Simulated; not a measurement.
A starting guess for PbSe:

```
CELL_PARAMETERS angstrom
      4.07327     0.00000     0.00000
     -2.03663     3.52755     0.00000
      0.00000     0.00000     3.97531
ATOMIC_POSITIONS crystal
  Pb 0.00000 0.00000 0.00000
  Se 0.66667 0.33333 0.50000
```

What pressure does plane-wave PAW PBE find here?

2.3 GPa.

Cell and atoms are relaxed under the start's symmetry. What changes?

The volume grows by 5.7 % and the energy changes by -16 meV/atom; space group P-6m2. Structure at the end of this first relaxation, on a coarse k-mesh:
```
CELL_PARAMETERS angstrom
      4.20788     0.00000     0.00000
     -2.10394     3.64413     0.00000
      0.00000     0.00000     3.93773
ATOMIC_POSITIONS crystal
  Pb 0.00000 0.00000 0.00000
  Se 0.66667 0.33333 0.50000
```

A made-up cell: these elements were put on the sites of a structure type; neither database checked (COD, Materials Project) lists it. It is not the phase usual at ambient conditions (space group No. 225). The PBE relaxation kept the symmetry of its start; its stability against distortions is not shown here. Scalar-relativistic: spin–orbit coupling is off unless named, which matters more the heavier the elements.

Potentials: the later of the program's two PAW sets.
